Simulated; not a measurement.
An input:

Input:
```yaml
crystal:
  lattice:
    - [4.4680849439, 0.0, 0.0]
    - [0.0, 4.4680849439, 0.0]
    - [0.0, 0.0, 4.4680849439]
  atoms:
    - { symbol: Cs, position: [0.0, 0.0, 0.0] }
    - { symbol: Ca, position: [0.5, 0.5, 0.5] }
    - { symbol: H, position: [0.5, 0.0, 0.5] }
    - { symbol: H, position: [0.0, 0.5, 0.5] }
    - { symbol: H, position: [0.5, 0.5, 0.0] }
kpoints:
  mp_grid: { grid: [6, 6, 6] }
  band_path:
    path:
      - [[0.0, 0.0, 0.0], [0.0, 0.5, 0.0], [0.5, 0.5, 0.0], [0.0, 0.0, 0.0], [0.5, 0.5, 0.5], [0.0, 0.5, 0.0]]  # Γ-X-M-Γ-R-X
      - [[0.5, 0.5, 0.5], [0.5, 0.5, 0.0]]  # R-M
      - [VBM, CBM]
    npoints: 18
basis: { xc_grid: 2 }
hamiltonian:
  xc: lda
  pseudopotentials: { kind: paw }
scf:
  n_extra_bands: 10
  convergence: { dr2_threshold: 0.0000000001 }
  occupations: { method: fixed }
checkpoint: { write: static.run }
output:
  forces: true
  stress: true
  eigenvalues: true
  cutoff_correction: 700 eV
  dos:
    e_range: [-15.0, 12.0]
    de: 0.05
    nscf_kmesh: { grid: [10, 10, 10] }
    projected: { site_lists: { cell: [Ca, Cs, H] } }
```

### Question
How many symmetry operations and irreducible k-points will the run report?

### Answer
48 operations, 20 of 216 k-points.

### Question
With a cutoff of 420 eV, how many plane waves at Γ?

### Answer
1743.

It took about 20 core-seconds (a rough figure) on shared server cores.

Space group Pm-3m (cubic perovskite). The first step of the workflow began from a Materials Project structure, measured or hypothetical; the Crystallography Open Database copy checked does not list it. Its standing as an ambient phase is unchecked. Symmetry was held in the LDA relaxation; phonons on a q-mesh show no instability. Spin–orbit coupling is left out wherever it is not named.

Potentials: the later of the program's two PAW sets.

The program is a plane-wave DFT code.
